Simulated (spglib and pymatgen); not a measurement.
Given:

```cif
data_Pt3Sc
_chemical_formula_sum 'Sc1 Pt3'
_space_group_name_H-M_alt 'P 1'
_space_group_IT_number 1
_cell_length_a 3.98424
_cell_length_b 3.98424
_cell_length_c 3.98424
_cell_angle_alpha 90.000
_cell_angle_beta 90.000
_cell_angle_gamma 90.000
loop_
_space_group_symop_operation_xyz
  'x, y, z'
loop_
_atom_site_label
_atom_site_type_symbol
_atom_site_fract_x
_atom_site_fract_y
_atom_site_fract_z
_atom_site_occupancy
Sc1 Sc 0.00000 0.00000 0.00000 1
Pt1 Pt 0.50000 0.50000 0.00000 1
Pt2 Pt 0.00000 0.50000 0.50000 1
Pt3 Pt 0.50000 0.00000 0.50000 1
```

Task: Determine the space group and list the independent atoms.

Result: Cubic, point group m-3m, Pearson symbol cP4, Cu3Au type structure; the primitive cell holds 4 atoms. Sites, in one of the equivalent choices of origin:

Space group Pm-3m (No. 221); a = 3.984 Å, b = 3.984 Å, c = 3.984 Å, α = 90.00°, β = 90.00°, γ = 90.00°

```tsv
atom	site	symmetry	x	y	z
Sc	1a	m-3m	0.0000	0.0000	0.0000
Pt	3c	4/mm.m	0.0000	0.5000	0.5000
```

Structure: Materials Project mp-481, relaxed with DFT. By spglib and pymatgen, symprec 0.01 Å.
